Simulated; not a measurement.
TiS$_{2}$:
```xyz
3
Lattice="3.4268 0.0000 0.0000 -1.7134 2.9677 0.0000 0.0000 0.0000 5.9647" Properties=species:S:1:pos:R:3 pbc="T T T"
Ti     0.0000     0.0000     0.0000
S      0.0000     1.9785     1.4012
S      1.7134     0.9892     4.5635
```

Relaxed with r²SCAN. Special points in fractions of this cell's reciprocal vectors: Γ (0.000, 0.000, 0.000); M (0.500, 0.000, 0.000); K (0.333, 0.333, 0.000); A (0.000, 0.000, 0.500); L (0.500, 0.000, 0.500); H (0.333, 0.333, 0.500).

**Question.** List the band energies nearest the valence-band maximum at these points for DFT-r²SCAN with PAW potentials.

**Answer.** In eV from the valence-band maximum; about four levels below and three above (degenerate sets whole), none deeper than 8.9 eV; points with the same levels are listed once.

```json
[
 {"k": "Γ", "below": "-3.01 -3.01 -0.35 0.00 0.00", "above": "0.63 0.63 1.21"},
 {"k": "M", "below": "-2.92 -2.86 -2.46 -1.63", "above": "0.43 1.68 2.09"},
 {"k": "K", "below": "-4.22 -4.22 -2.63 -2.63 -2.51", "above": "1.32 1.94 1.94"},
 {"k": "A", "below": "-2.99 -2.99 -2.21 -0.09 -0.09", "above": "0.62 0.62 1.72"},
 {"k": "L", "below": "-2.95 -2.88 -1.49 -1.45", "above": "0.22 1.67 2.07"},
 {"k": "H", "below": "-4.03 -2.92 -2.35 -2.35", "above": "1.33 1.74 1.74"}
]
```

Space group P-3m1 (CdI2 type). The cell was relaxed with r²SCAN under the symmetry of its start. The run is not spin-polarised. A crystal of weakly bound layers computed without a dispersion correction: the cell and the soft elastic constants depend strongly on that.

Potentials: the earlier of the program's two PAW sets.
